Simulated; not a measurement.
With DFT-PBEsol with PAW potentials, Y in the bcc (W type) structure (Im-3m) relaxes to a = 3.973 Å.

Electronic character: metallic (no gap). Gap from PBEsol with spin–orbit coupling: none (metallic).

An equation-of-state fit gives a bulk modulus of 40.9 GPa. The relaxed-ion elastic constants in GPa are C11 = 23.6, C12 = 49.1, C44 = 23.2. The phonon dispersion is unstable, down to 76i cm⁻¹.

The start of the workflow was typed in or built on a structure type; neither database checked (COD, Materials Project) lists it. It is not the phase usual at ambient conditions (space group No. 194). Symmetry was held in the PBEsol relaxation. The run is not spin-polarised. As this level gives no gap, shear constants depend on the k-mesh and smearing (Fermi–Dirac, 0.1 eV here). As this level gives no gap, phonon frequencies hold no LO–TO term and depend on the k-mesh and smearing (Fermi–Dirac, 0.1 eV here). Scalar-relativistic: spin–orbit coupling is off unless named, which matters more the heavier the elements.

Potentials: the earlier of the program's two PAW sets. The files were generated under PBE; for other functionals the program regenerates the frozen cores, and for LDA and PBEsol the local potential too.
